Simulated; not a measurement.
A: VSi₂ (space group P6_422), a = 4.566 Å, b = 4.566 Å, c = 6.366 Å, α = 90.00°, β = 90.00°, γ = 120.00°
B: CoPtO₂ (space group R-3m), a = b = 2.8539 Å, c = 17.8988 Å, α = β = 90.00°, γ = 120.00°
C: hypothetical SiO$_{2}$ (space group P4_2/nmc), a = b = 2.836 Å, c = 9.691 Å, α = β = γ = 90.00°

Scan: energy against volume (even scaling of the relaxed cell, symmetry kept). One method and one kind of scan serve all of them; meshes and ranges differ. All were relaxed with their symmetry unable to fall. CoPtO2 is run without spin polarisation and with no Hubbard U. SiO2 was placed on the given prototype; in this space group it isn't among the measured cells at hand, so it is a hypothetical phase, unless it forms under other conditions; the measured ambient cells at hand have space group No. 92 or 136 or 152 or 180. Spin-orbit coupling is left out. The relaxation of CoPtO2 began in P1 and ended in this group. This structure of CoPtO2 comes from the Materials Project and wasn't matched to a measured cell, so whether it has been observed is unchecked. VSi2 is run without spin polarisation.

Task: Rank these by bulk modulus at fixed cell shape (fitted) (highest first), as PBE (plane waves to 420 eV, PAW, scalar-relativistic) gives it.

Result: B (239 GPa), A (174 GPa), C (70.0 GPa)

(A scan under strain: stresses follow from slopes of the energy per volume, elastic moduli from its curvatures. The SiO2 cell relaxed into separate layers with no bonds between them. PBE lacks long-range dispersion, so their spacing is uncertain, and at fixed cell shape the modulus mostly reflects the stiffness within the layers; under hydrostatic pressure, with the shape free, the crystal would be softer.)
